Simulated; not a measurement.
# RbPaO2 in the NaFeO2-type structure

Method: LDA, scalar-relativistic; collinear spin; PAW, 420 eV, Γ-centred 10×10×10 mesh, 0.05 eV Gaussian smearing. The datasets are the program's generated set soft_2.

```cif
data_structure
_symmetry_space_group_name_H-M 'P 1'
_symmetry_Int_Tables_number 1
_cell_length_a 6.8659
_cell_length_b 6.8659
_cell_length_c 6.8659
_cell_angle_alpha 28.618
_cell_angle_beta 28.618
_cell_angle_gamma 28.618
_cell_volume 65.64
loop_
_atom_site_label
_atom_site_type_symbol
_atom_site_fract_x
_atom_site_fract_y
_atom_site_fract_z
_atom_site_occupancy
Rb1 Rb 0.50000 0.50000 0.50000 1
Pa1 Pa 0.00000 0.00000 0.00000 1
O1 O 0.26824 0.26824 0.26824 1
O2 O 0.73176 0.73176 0.73176 1
```

The start was a prototype's sites filled with these elements, not a measured cell.

Magnetic state: non-magnetic, site spin moments none.

Cell and atoms are those of this level's equilibrium.

Path: Γ–T–H2 | H0–L–Γ–S0 | S2–F–Γ, with Γ = (0.000, 0.000, 0.000), T = (0.500, 0.500, 0.500), H2 = (0.819, 0.181, 0.500), H0 = (0.500, -0.181, 0.181), L = (0.500, 0.000, 0.000), S0 = (0.341, -0.341, 0.000), S2 = (0.659, 0.000, 0.341), F = (0.500, 0.000, 0.500) in reciprocal vectors of the calculation's cell.

Bands as a text map, energy in eV from the Fermi level (dashes), each leg drawn with the same width, + spin up, o spin down, # both:
```
  3.71 |              ######      # #    ########          ##  
  3.43 |         ##       #        # #     # #   ##        ##  
  3.14 |        ##  ##   # #        ##    ####     #           
  2.86 |      ###  #  ### # #     #  #  ####  ###   #     # ## 
  2.57 |############ #     # ##### #  ####       #   ## ## # ##
  2.29 |##########  #       ##      ##### #       ##   #    ###
  2.00 |#####   #             ############          ###########
  1.71 |#############      ##################      ######   ###
  1.43 |      #####  ######        # #   ##  ######        ##  
  1.14 |######   ########################################### ##
  0.86 |  ## #########################   ##################### 
  0.57 |##        ###      #########  ### # ##            #   #
  0.29 |           # #############         ## ############     
  0.00 |------------#############------------######------------
 -0.29 |#########   #            ## #########     ##      #####
 -0.57 |         ###               #                ######     
 -0.86 |                                                       
 -1.14 |                                                       
 -1.43 |                                                       
 -1.71 |                                                       
 -2.00 |                                                       
 -2.29 |                                                       
 -2.57 |                                                       
 -2.86 |                                                       
 -3.14 |                                                       
 -3.43 |                                                       
 -3.71 |                                           ######      
 -4.00 |              #####     ###          ######      #     
        Γ      T      HH       L       Γ       SS      F      Γ
```

**Question.** By these bands, is it a metal or an insulator, and if it has a gap, where are the band edges on this path?

**Answer.** A semimetal or zero-gap crystal: the filled and empty bands only touch or barely overlap.

Cost: 46 s on 4 threads of Arm Neoverse N1, with other jobs on the host, peak memory 1.1 GiB.

These numbers lack spin–orbit coupling. The run wasn't fully tested for a lower electronic state. The starting moments died out; a magnetic state reached from other starts isn't excluded.
